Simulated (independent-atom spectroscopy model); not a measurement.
# X-ray reflectivity of VO₂ / NbN / Si

Calculated: specular X-ray reflectivity by Parratt recursion with Névot-Croce roughness and Henke factors; no beam divergence or background; θ is the grazing angle of incidence, not 2θ. Photon energy 8047.8 eV; layers from the top.

```tsv
layer	density (g/cm³)	thickness (nm)	roughness of its top (nm)
VO₂	4.05	7.12	0.62
NbN	8.44	4.5	0.86
Si	2.33	substrate	0.79
```

(θ (°), log₁₀ R): (0.100, -0.02), (0.150, -0.03), (0.200, -0.04), (0.250, -0.10), (0.300, -0.20), (0.350, -0.40), (0.400, -0.80), (0.450, -1.35), (0.500, -1.60), (0.550, -1.50), (0.600, -1.49), (0.650, -1.60), (0.700, -1.83), (0.750, -2.19), (0.800, -2.75), (0.850, -3.74), (0.900, -3.94), (0.950, -3.43), (1.000, -3.37), (1.050, -3.56), (1.100, -4.03), (1.150, -4.89), (1.200, -4.34), (1.250, -3.91), (1.300, -3.77), (1.350, -3.79), (1.400, -3.95), (1.450, -4.26), (1.500, -4.81), (1.550, -5.97), (1.600, -5.46), (1.650, -4.96), (1.700, -4.83), (1.750, -4.88), (1.800, -5.07), (1.850, -5.40), (1.900, -5.86), (1.950, -6.15), (2.000, -5.99), (2.050, -5.87), (2.100, -5.90), (2.150, -6.07), (2.200, -6.39), (2.250, -6.87), (2.300, -7.12), (2.350, -6.87), (2.400, -6.70), (2.450, -6.67), (2.500, -6.77), (2.550, -6.98), (2.600, -7.28), (2.650, -7.63), (2.700, -7.83), (2.750, -7.81), (2.800, -7.78), (2.850, -7.82), (2.900, -7.96), (2.950, -8.16), (3.000, -8.38), (3.050, -8.56)

The reflectivity stays below one half from 0.35° on. Away from its ends the grid shows 7 minima deeper than 0.02 in log₁₀ R, and log₁₀ R is -8.6 at 3.05°.
